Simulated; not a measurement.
## Field gradients of RbTaGeS5 from run to run

Cell of run 1: a computed structure from the Materials Project (it need not be an observed phase), atoms as given.

Space group P-1 (No. 2); a = 7.0402, b = 7.2096, c = 9.1407 Å, α = 69.49°, β = 78.56°, γ = 74.82°.

| site | Wyckoff | site symmetry | x | y | z |
| --- | --- | --- | --- | --- | --- |
| Rb | 2i | 1 | 0.5895 | 0.3625 | 0.3107 |
| Ta | 2i | 1 | 0.2393 | 0.0306 | 0.0058 |
| Ge | 2i | 1 | 0.9808 | 0.7031 | 0.3753 |
| S7 | 2i | 1 | 0.0696 | 0.7570 | 0.9995 |
| S8 | 2i | 1 | 0.4353 | 0.2279 | 0.0311 |
| S9 | 2i | 1 | 0.6961 | 0.8739 | 0.2903 |
| S10 | 2i | 1 | 0.2265 | 0.8620 | 0.2955 |
| S11 | 2i | 1 | 0.0656 | 0.3861 | 0.3592 |

One atom of each set is listed.

All runs are DFT with the program (plane waves and PAW, scalar-relativistic unless spin–orbit coupling is named, Γ-centred meshes, Fermi–Dirac smearing where given) in this cell.

Run 1: PBE, gradients read without the response of the cores, atoms as given; 420 eV, 4×4×4 k-points, smearing 0.02 eV.
Run 2: r2SCAN, gradients read without the response of the cores, atoms as given; 500 eV, 4×4×4 k-points, smearing 0.02 eV.
Run 3: PBE, gradients read without the response of the cores, atoms as given; 550 eV, 4×4×4 k-points, smearing 0.02 eV.

```json
{"run": "1", "Ta V_zz (η)": "7.03 (0.61)", "S7 V_zz (η)": "-4.17 (0.37)", "S8 V_zz (η)": "-3.59 (0.86)", "S9 V_zz (η)": "13.19 (0.43)", "S10 V_zz (η)": "13.48 (0.38)"}
{"run": "2", "Ta V_zz (η)": "?", "S7 V_zz (η)": "?", "S8 V_zz (η)": "?", "S9 V_zz (η)": "?", "S10 V_zz (η)": "?"}
{"run": "3", "Ta V_zz (η)": "7.03 (0.61)", "S7 V_zz (η)": "-4.17 (0.36)", "S8 V_zz (η)": "-3.59 (0.86)", "S9 V_zz (η)": "13.19 (0.43)", "S10 V_zz (η)": "13.48 (0.38)"}
```

V_zz in 10²¹ V/m²; 5 of the 8 sets of like atoms are followed.

(1) Estimate the row of run 2.

Results:

(1) Ta: 7.32 (0.69); S7: -3.58 (0.54); S8: 3.19 (0.93); S9: 13.23 (0.45); S10: 13.49 (0.41). It lies nearest to run 1, from whose tensors on these sites it differs by 0.64 at most (largest principal value of the difference, on S7). Taken one at a time, the functional (r2SCAN with its higher cutoff) moves the tensors on these sites by up to 0.64 (largest principal value of the change, on S7), the cutoff by 0.00. On some sites the largest principal value moves to another axis from run to run, and the sign of V_zz can flip with it. On S8 η is near 1, so the change of sign is little more than a relabelling of axes.

Without spin–orbit coupling the gradients at and beside Ta can be off by some per cent, at some sites by more. In runs 1, 3 the atoms aren't at the calculated equilibrium (largest force 0.36, 0.36 eV/Å).

Cost: 3 timed runs behind this (inputs of 16 atoms) took 78 s to 2.4 min of wall time each, on one thread of Intel Xeon 6975P-C (Granite Rapids). Launch command: `dft run input.yaml --threads 1 --pin off --max-ram 3072MiB --backend cpu --events-out ev --progress --plain --runs-dir out`. The hosts were shared with other jobs. The program was a development build.
